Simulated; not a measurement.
SiO2 (space group Pbcn)

```
CELL_PARAMETERS angstrom
      4.04667     0.00000     0.00000
      0.00000     4.99908     0.00000
      0.00000     0.00000     4.46225
ATOMIC_POSITIONS crystal
  Si 0.50000 0.34770 0.75000
  Si 0.50000 0.65230 0.25000
  Si 0.00000 0.15230 0.25000
  Si 0.00000 0.84770 0.75000
  O  0.26826 0.61715 0.58041
  O  0.73174 0.38285 0.41959
  O  0.23174 0.88285 0.08041
  O  0.76826 0.11715 0.91959
  O  0.76826 0.88285 0.41959
  O  0.23174 0.11715 0.58041
  O  0.73174 0.61715 0.91959
  O  0.26826 0.38285 0.08041
```

Method: LDA (plane waves to 420 eV, PAW, scalar-relativistic). Harmonic phonons by density-functional perturbation theory on a 6×6×6 k mesh, in cm⁻¹; i marks imaginary ones, q is in fractions of the reciprocal vectors of the cell shown, and the three acoustic modes at Γ are left out. The non-analytic (LO-TO) term is not included, so polar modes at Γ have their transverse values. SiO2 was relaxed with its symmetry unable to fall. This structure of SiO2 comes from the Materials Project and wasn't matched to a measured cell, so whether it has been observed is unchecked; the measured ambient cells at hand have space group No. 92 or 136 or 152 or 180.

Task: Is the structure dynamically stable at Γ?

Result: No imaginary mode at these points (lowest 352 cm⁻¹ at Γ); other wave vectors were not tested.

Task: Predict the phonon wavenumbers at Γ.

Result: 
| q | wavenumbers (cm⁻¹) |
|---|---|
| Γ | 352, 372, 377, 399, 403, 447, 457, 489, 493, 494, 503, 511, 523, 544, 552, 563, 610, 629, 637, 647, 658, 680, 692, 726, 733, 747, 753, 793, 796, 796, 851, 881, 923 |
